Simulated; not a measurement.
Relaxed-ion elastic tensor of SiC (rock salt, Fm-3m) in GPa (Voigt order), DFT-PBEsol with PAW potentials; density 4.06 g/cm³, 8.20 Å³ per atom.

```
429  173  173  0.0  0.0  0.0
173  429  173  0.0  0.0  0.0
173  173  429  0.0  0.0  0.0
0.0  0.0  0.0  323  0.0  0.0
0.0  0.0  0.0  0.0  323  0.0
0.0  0.0  0.0  0.0  0.0  323
```

Task: Is the crystal mechanically stable?

Result: Yes: the smallest eigenvalue of C is 256 GPa.

Task: Work out the Voigt, Reuss and Hill averages.

Result: K_V = 259, K_R = 259, K_H = 259; G_V = 245, G_R = 201, G_H = 223 GPa.

Task: Give Young's modulus, Poisson's ratio, Pugh's ratio and the universal anisotropy index.

Result: E = 9KG/(3K + G) = 520 GPa; ν = 0.17; K/G = 1.16 (brittle by the Pugh limit of 1.75); A_U = 5G_V/G_R + K_V/K_R − 6 = 1.10.

Task: Estimate the sound speeds and the Debye temperature.

Result: v_l = √((K + 4G/3)/ρ) = 11700 m/s, v_t = √(G/ρ) = 7410 m/s, mean 8150 m/s; Θ = (h/k)(3n/4πV)^(1/3) v_m = 1200 K.

Task: Give the Zener ratio and Young's modulus along [100], [110] and [111].

Result: A = 2C44/(C11 − C12) = 2.52; 1/E = S11 − 2(S11 − S12 − S44/2)Γ with Γ = 0, 1/4, 1/3 gives 330, 540, 684 GPa.

This is a known high-pressure phase of the composition, computed here at zero pressure and temperature. The cell was relaxed with PBEsol under the symmetry of its start; of distortions, only those at the zone centre were tested. Its formation energy is positive at this level, so the cell may be metastable or incomplete. As this level gives no gap, shear constants depend on the k-mesh and smearing (Fermi–Dirac, 0.1 eV here). On the denser mesh and wider smearing of the elastic run this cell carries a stress of 0.3 GPa.

Potentials: the earlier of the program's two PAW sets. The files were generated under PBE; for other functionals the program regenerates the frozen cores, and for LDA and PBEsol the local potential too.
